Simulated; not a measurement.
Task: Monolayer Mo$_{2}$Cl$_{2}$N (M2XT2 MXene (fcc sites)-type, P-3m1 in the vacuum cell, 5 atoms) is relaxed with the unnamed program at the PBE level (PAW). What in-plane lattice and thickness result?

Result: a = 2.985 Å; 6.40 Å between the outermost nuclei.

Electronic character: metallic. Work function: 4.28 eV. Gap with spin–orbit coupling: none. Highest zone-centre frequency: 540 cm⁻¹. Dynamical stability at Γ: unstable, down to 206i cm⁻¹.

The layer was typed in or built on a layer type; whether it exists free-standing was not checked. The PBE relaxation kept the symmetry of its start. The workflow began spin-polarised and lost its moments. As this level gives no gap, phonon frequencies hold no LO–TO term and depend on the k-mesh and smearing (Fermi–Dirac, 0.1 eV here). Spin–orbit coupling is left out wherever it is not named.

Potentials: the later of the program's two PAW sets.
